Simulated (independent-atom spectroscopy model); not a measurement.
Simulated ion backscattering from a thin film (Rutherford cross sections with L'Ecuyer screening, mean atomic weights, no energy loss or resonances); ideal resolution, and atoms about as light as the ion give no peak. Conditions: 0.2 MeV ¹H ions, scattering angle 165°.

Question: Which composition gives this spectrum?

```csv
energy (keV),relative intensity
173.7,4.1
192.4,40.8
194.4,100.0
```

In this model the signal per atom, relative to the largest, is 0.0610 for the peak at 173.7, 0.612 for the peak at 192.4, 1.00 for the peak at 194.4.

A. CeSi₂Rh₂
B. Ce₂Si₅Rh₃
C. Ce₂Si₃Rh
D. Ce₃Si₂Rh₂

Answer: D. Assignments: 173.7 Si, 192.4 Rh, 194.4 Ce. Intensity over signal per atom gives Si 4.1/0.0610 ≈ 67, Rh 40.8/0.612 ≈ 67, Ce 100.0/1.00 ≈ 100, in the ratio 2 : 2 : 3.
